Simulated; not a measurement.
Fields on a plane of LiZnPS4 (space group I-4)

```yaml
crystal:
  lattice:
    - [-2.86473, 2.86473, 4.43847]
    - [2.86473, -2.86473, 4.43847]
    - [2.86473, 2.86473, -4.43847]
  atoms:
    - { symbol: Li, position: [0.50000, 0.50000, 0.00000] }
    - { symbol: Zn, position: [0.00000, 0.00000, 0.00000] }
    - { symbol: P, position: [0.25000, 0.75000, 0.50000] }
    - { symbol: S, position: [0.92211, 0.86238, 0.51402] }
    - { symbol: S, position: [0.13762, 0.65163, 0.05973] }
    - { symbol: S, position: [0.34837, 0.40809, 0.48598] }
    - { symbol: S, position: [0.59191, 0.07789, 0.94027] }
```

The slice is a (1 0 -1) plane (indices of the conventional cell) through the point (0.348, 0.408, 0.486) (fractional), spanned by u = [101] and v = [121] in vectors of this cell: u (5.73 Å) and v (10.57 Å, at 90° to u). It covers one period; positions are fractions (u, v).

Atoms on it: S at (0.00, 0.00); S at (0.50, 0.50). Other atoms lie within 1 Å of the plane.

Calculation: PBEsol (plane waves to 420 eV, PAW, scalar-relativistic). k mesh 8×8×8. Near the nuclei the fields are pseudised (PAW); where an atom keeps semicore shells as valence, they peak there. LiZnPS4 was relaxed with its symmetry unable to fall.

```
v \ u  0.00  0.13  0.27  0.40  0.53  0.67  0.80  0.93
-----  ----  ----  ----  ----  ----  ----  ----  ----
0.93    0.0  -0.5  -1.3  -1.5  -1.3  -1.1  -0.6  -0.1
0.86   -0.8  -1.3  -1.4  -0.9  -0.6  -0.4  -0.1  -0.6
0.79   -0.9  -1.1  -1.0  -0.5  -0.3  -0.4  -0.1  -0.7
0.71   -0.6  -0.4  -0.3  -0.4  -0.7  -0.9  -1.0  -0.7
0.64   -0.5  -0.1  -0.2  -0.3  -0.8  -1.3  -1.4  -0.7
0.57   -0.9  -0.7  -0.3   0.0  -0.1  -0.6  -1.4  -1.2
0.50   -1.6  -1.4  -0.7   0.0  -0.5  -0.2  -1.3  -1.7
0.43   -1.4  -1.2  -0.7  -0.1  -0.1  -0.7  -1.5  -1.4
0.36   -0.6  -0.5  -0.1  -0.5  -1.0  -1.4  -1.3  -0.7
0.29   -0.3  -0.3  -0.1  -0.6  -1.0  -1.1  -0.9  -0.4
0.21   -0.6  -0.8  -1.0  -0.8  -0.5  -0.3  -0.3  -0.5
0.14   -0.7  -1.2  -1.5  -0.9  -0.4  -0.1  -0.3  -0.4
0.07    0.0  -0.4  -1.3  -1.3  -0.9  -0.6  -0.2   0.0
0.00   -3.0   0.0  -1.1  -1.7  -1.6  -1.3  -0.5  -0.1
```

Values: log₁₀ of the valence density in e/Å³. The scale is logarithmic, as a density can span decades between atoms and voids; values under 0.001 e/Å³ are set to 0.001.

```
|x*@%-      :#@%|
|@%#+  ... .:=%@|
|#*-  .=+=:...-*|
|:.   -#%#+:...:|
|.    =#%%*:....|
|::...-*#%#-....|
|=====+**##-...-|
|**###**+==:..:+|
|*#%@#+*-.    -*|
|##%@+-*=.    -*|
|**##+#%#*+-  :+|
|====*%@%%@%-  -|
|....=##-=@@#   |
|   .=#*xx@@%.  |
|   .+%@+=%@*   |
|.. .-*@@%%*:  .|
|+-:..:=#*+:  -+|
|%*-....::   .+#|
|%%=.....    :*%|
|%%+:...::...:+#|
|##*:..:======+*|
|==-:..=***##*#*|
|:.   .+**#@@+++|
|:.   .+*#%@%-++|
|*+=.  =**##**%%|
|%%@#. .====+#@%|
|x%@@-  ....-*%*|
|xx@@+      :*#x|
```
Scale: ten equal steps from 0.02 (start of ' ') to 0.91 (end of '@'), in the order ' .:-=+*#%@'. Values: electron localisation function (ELF). The map has 15 points along u (one character each, u = 0 at the left) and 28 along v (v = 0 in the bottom row). Points within 0.4 Å of a nucleus are blanked (x), as the pseudised field means little there.
